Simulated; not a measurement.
GaAs:
```yaml
crystal:
  lattice:
    - [3.31246, 0.00000, 0.00000]
    - [0.00000, 3.31246, 0.00000]
    - [0.00000, 0.00000, 3.31246]
  atoms:
    - { symbol: Ga, position: [0.00000, 0.00000, 0.00000] }
    - { symbol: As, position: [0.50000, 0.50000, 0.50000] }
```

Relaxed with PBEsol. Special points in fractions of this cell's reciprocal vectors: Γ (0.000, 0.000, 0.000); X (0.000, 0.500, 0.000); M (0.500, 0.500, 0.000); R (0.500, 0.500, 0.500).

### Question
List the band energies nearest the Fermi level at these points for PBEsol with spin–orbit coupling in a plane-wave PAW code.

### Answer
In eV from the Fermi level; about four levels below and three above (degenerate sets whole), none deeper than 8.9 eV; … stands for higher levels left out; points with the same levels are listed once.

```json
[
 {"k": "Γ", "below": "-0.53 -0.53 -0.53 -0.53", "above": "4.79 4.79 4.79 4.79"},
 {"k": "X", "below": "-8.48 -8.48", "above": "1.33 1.33 1.60 1.60"},
 {"k": "M", "below": "-5.35 -5.35 -4.74 -4.74", "above": "2.41 2.41 7.18 7.18"},
 {"k": "R", "below": "-0.50 -0.50 -0.50 -0.50", "above": "19.96 19.96 …"}
]
```

Space group Pm-3m (CsCl type). A made-up cell: these elements were put on the sites of a structure type; neither database checked (COD, Materials Project) lists it. It is not the phase usual at ambient conditions (space group No. 216). Symmetry was held in the PBEsol relaxation. At this level the phase is mechanically unstable.

Potentials: the earlier of the program's two PAW sets. The files were generated under PBE; for other functionals the program regenerates the frozen cores, and for LDA and PBEsol the local potential too.
